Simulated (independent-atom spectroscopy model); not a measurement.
Calculated: specular X-ray reflectivity by Parratt recursion with Névot-Croce roughness and Henke factors; no beam divergence or background; θ is the grazing angle of incidence, not 2θ. Photon energy 6930.3 eV (λ = 1.7890 Å).

Question: A film of NiO lies on SiC (density 3.21 g/cm³, roughness 0.1 nm). What thickness, density and surface roughness give this curve?

(θ (°), log₁₀ R): (0.100, 0.00), (0.150, -0.01), (0.200, -0.01), (0.250, -0.01), (0.300, -0.02), (0.350, -0.05), (0.400, -0.16), (0.450, -0.65), (0.500, -1.74), (0.550, -1.27), (0.600, -1.34), (0.650, -1.81), (0.700, -2.52), (0.750, -2.19), (0.800, -2.00), (0.850, -2.12), (0.900, -2.54), (0.950, -3.13), (1.000, -2.82), (1.050, -2.57), (1.100, -2.60), (1.150, -2.90), (1.200, -3.46), (1.250, -3.44), (1.300, -3.07), (1.350, -2.98), (1.400, -3.14), (1.450, -3.57), (1.500, -4.00), (1.550, -3.60), (1.600, -3.35), (1.650, -3.37), (1.700, -3.62), (1.750, -4.15), (1.800, -4.19), (1.850, -3.78), (1.900, -3.63), (1.950, -3.73), (2.000, -4.08), (2.050, -4.60)

Answer: The curve was made with thickness 17.8 nm, density 6.19 g/cm³ and roughness 0.17 nm. In a fit the fringe spacing fixes the thickness, the fringe contrast, and the critical angle where the film's is the higher one, the density, and the decay at high angle the roughness. Three successive clear minima on this grid, from 1.2° to 1.8°, give λ/(2Δsin θ) ≈ 17 nm without a refraction correction.
